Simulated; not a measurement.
**Zr₂N₂O, first-principles data**

Zr$_{2}$N$_{2}$O:
```
CELL_PARAMETERS angstrom
      6.77881     1.63970     0.00000
     -6.77881     1.63970     0.00000
     -1.46676     0.00000     8.05993
ATOMIC_POSITIONS crystal
  Zr 0.03138 0.96862 0.80756
  Zr 0.96862 0.03138 0.19244
  Zr 0.62974 0.37026 0.47444
  Zr 0.37026 0.62974 0.52556
  Zr 0.69441 0.30559 0.13148
  Zr 0.30559 0.69441 0.86852
  N  0.53437 0.46563 0.65608
  N  0.46563 0.53437 0.34392
  N  0.17241 0.82759 0.96622
  N  0.82759 0.17241 0.03378
  N  0.12671 0.87329 0.28718
  N  0.87329 0.12671 0.71282
  O  0.20984 0.79016 0.61947
  O  0.79016 0.20984 0.38053
  O  0.50000 0.50000 0.00000
```

Space group C2/m (No. 12); conventional cell a = 13.5576 Å, b = 3.2794 Å, c = 8.1923 Å, α = 90.00°, β = 100.31°, γ = 90.00°.

Method: the unnamed program at the PBEsol level (PAW). Structure relaxed to zero pressure with the same functional. Other levels are named where they apply.

Cell and energy:

Volume per atom: 11.95 Å³
Density: 6.30 g/cm³
Formation energy from the elements (no fitted shifts): -2.17 eV/atom

Electronic structure:

* **Band gap**: 1.73 eV (indirect)
* **Valence-band maximum**: off the standard path, at k = (0.031, -0.031, 0.188) in fractions of the reciprocal vectors
* **Conduction-band minimum**: on the M2–D line, 25 % of the way from M2 (k = 0.438, 0.443, -0.500 in fractions of the reciprocal vectors) (2 equivalent valleys)
* **Smallest direct gap on the standard path**: 2.00 eV
* **Electron effective mass**: 0.86, 1.2, 1.5 mₑ (principal values)
* **Electron effective mass with spin–orbit coupling**: 0.86, 1.2, 1.5 mₑ (principal values)
* **Hole effective mass**: 0.51, 0.99, 1.3 mₑ (principal values)
* **Hole effective mass with spin–orbit coupling**: 0.51, 0.99, 1.3 mₑ (principal values)
* **Gap with spin–orbit coupling**: 1.73 eV

Mechanics:

- Bulk modulus (Birch–Murnaghan fit) = 215 GPa
- Pressure derivative B′ = 4.7
- Elastic constants (relaxed ions, GPa) = C11 = 276, C22 = 402, C33 = 432, C12 = 163, C13 = 166, C23 = 134, C44 = 47.4, C55 = 120, C66 = 127, C15 = 7.7, C25 = 18.3, C35 = -16.2, C46 = 16.3
- Mechanical stability = stable (all eigenvalues of C positive)
- Hill bulk and shear moduli = 223 and 92.8 GPa
- Young's modulus = 244 GPa
- Poisson's ratio = 0.32
- Debye temperature from the elastic constants = 560 K

Dielectric response:

Electronic dielectric constant ε∞ (DFPT): 8.10 (xx), 8.72 (yy), 8.77 (zz)
Born charges (a third of the trace): Zr +5.04 to +5.49, N -3.79 to -3.59, O -3.24 to -3.01 e

The workflow started from a Materials Project entry (that database holds measured and hypothetical structures alike); the Crystallography Open Database copy checked does not list it. Whether it is the stable phase at ambient conditions was not checked. Symmetry was held in the PBEsol relaxation; its stability against distortions is not shown here. No spin polarisation was allowed. The references are the lowest solids computed at this level, not always the standard phases (solids in place of the gases). Spin–orbit coupling is left out wherever it is not named.

Potentials: the later of the program's two PAW sets.
